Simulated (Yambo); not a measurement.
Yambo run on CsICl2 (space group R-3m, No. 166). The wavefunctions are PBEsol (pw.x of Quantum ESPRESSO, ONCV potentials, scalar-relativistic) ones on a 2×2×2 mesh (15 occupied bands); a = b = c = 5.449 Å, α = β = γ = 69.50°.

Yambo input:

```
rim_cut
gw0
dyson
el_el_corr
HF_and_locXC
cohsex
em1s
RandQpts= 1000000
RandGvec= 1 Ry
EXXRLvcs= 70 Ry
VXCRLvcs= 280 Ry
Chimod= "HARTREE"
% BndsRnXs
 1 | 257 |
%
NGsBlkXs= 8 Ry
% LongDrXs
 1.0 | 1.0 | 1.0 |
%
ExtendOut
% QPkrange
 2 | 2 | 16 | 16 |
 3 | 3 | 15 | 16 |
%
```

k points by index: 2 = L, 3 = F.

Table of the .qp output:

```
#    K-point    Band    Eo [eV]    E [eV]    E-Eo [eV]    Vxc [eV]    Vnlxc [eV]    Sc|Eo [eV]    Re(Z)    Im(Z)
#
    2    16    2.332479    1.841872    -0.490607    -12.42269    -8.600472    -4.312825    1.000000    0.000000
    3    15    0.000000    -3.628747    -3.628747    -12.57359    -16.00561    -0.196726    1.000000    0.000000
    3    16    2.484057    2.013557    -0.470500    -12.87053    -8.977731    -4.363297    1.000000    0.000000
```
(The two width columns are left out.) Convergence of these settings isn't established.

Spin-orbit coupling is not included.

Geometry relaxed with PBEsol.
